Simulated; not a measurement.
Relaxed TiO$_{2}$ (anatase):

```
CELL_PARAMETERS angstrom
     -1.88489     1.88489     4.77588
      1.88489    -1.88489     4.77588
      1.88489     1.88489    -4.77588
ATOMIC_POSITIONS crystal
  Ti 0.50000 0.50000 0.00000
  Ti 0.25000 0.75000 0.50000
  O  0.29247 0.29247 0.00000
  O  0.04247 0.54247 0.50000
  O  0.45753 0.95753 0.50000
  O  0.70753 0.70753 0.00000
```

In each cell atom 6 (O, nearest neighbour Ti at 1.928 Å; its periodic images, 3.77 Å or more away, move with it) moves by s·(0.577, 0.577, 0.577) (along Cartesian [111]), the rest being held.

Level of theory: PBEsol (plane waves to 420 eV, PAW, scalar-relativistic). k mesh 10×10×10 (Γ-centred), Fermi-Dirac smearing 0.05 eV. E stands for the smeared free energy. TiO2 is run without spin polarisation. TiO2 was relaxed with its symmetry unable to fall. ΔE is measured from the undisplaced structure.

```csv
s (Å),ΔE (meV/cell)
-0.190,194.7
-0.152,123.2
-0.114,68.5
-0.076,30.1
-0.038,7.4
0.000,0.0
0.038,7.3
0.076,28.9
0.114,64.4
0.152,113.8
0.190,withheld
```

Task: Fit a polynomial form (powers 2, 3, 4) to the given rows and predict ΔE at s = 0.190.

Result: Least squares on the 10 given rows: ΔE = (5103)·s² + (-1338)·s³ + (1019)·s⁴, in meV/cell with s in Å; root-mean-square residual 0.05 meV/cell. At 0.190 the fit gives 176.4 meV/cell; the calculation gives 176.9 meV/cell, so the extrapolation is off by -0.5 (-0.3 %). The quadratic term alone would give 184.2 meV/cell.

(For displaced atoms, the force is minus the slope of the energy, and its curvature is a force constant, which sets phonon frequencies.)
